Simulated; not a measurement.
SnTeO₃ in space group R3c (No. 161; Sn on 6a, Te on 6a, O on 18b) under volume change, r²SCAN (plane waves, PAW), shape and atoms relaxed at each volume.

| V (Å³/atom) | E − E(relaxed) (meV/atom) | P (GPa) | gap on the k-mesh (eV) |
|---|---|---|---|
| 15.100 | 16.2 | 3.97 | 2.54 |
| 15.598 | 6.5 | 2.32 | 2.61 |
| 16.096 | 1.5 | 1.01 | 2.67 |
| 16.594 | 0.0 | 0.00 | 2.72 |
| 17.091 | 1.3 | -0.77 | 2.77 |
| 17.589 | 4.6 | -1.36 | 2.82 |
| 18.087 | 9.5 | -1.78 | 2.88 |

Question: What does a third-order Birch–Murnaghan fit give for V₀, B₀ and B′?

Answer: V₀ = 16.59 Å³/atom, B₀ = 29.4 GPa, B′ = 7.8.

Question: How does the gap respond to pressure near equilibrium?

Answer: dE_g/d ln V ≈ 1.8 eV, so dE_g/dP = −(dE_g/d ln V)/B₀ ≈ -62 meV/GPa (for the gap sampled on this mesh).

The start of the workflow was typed in or built on a structure type; neither database checked (COD, Materials Project) lists it. Its standing as an ambient phase is unchecked. The r²SCAN relaxation kept the symmetry of its start; its stability against distortions is not shown here. The volume moved by 26 % from the start of the relaxation. Scalar-relativistic: spin–orbit coupling is off unless named, which matters more the heavier the elements.

Potentials: the later of the program's two PAW sets.
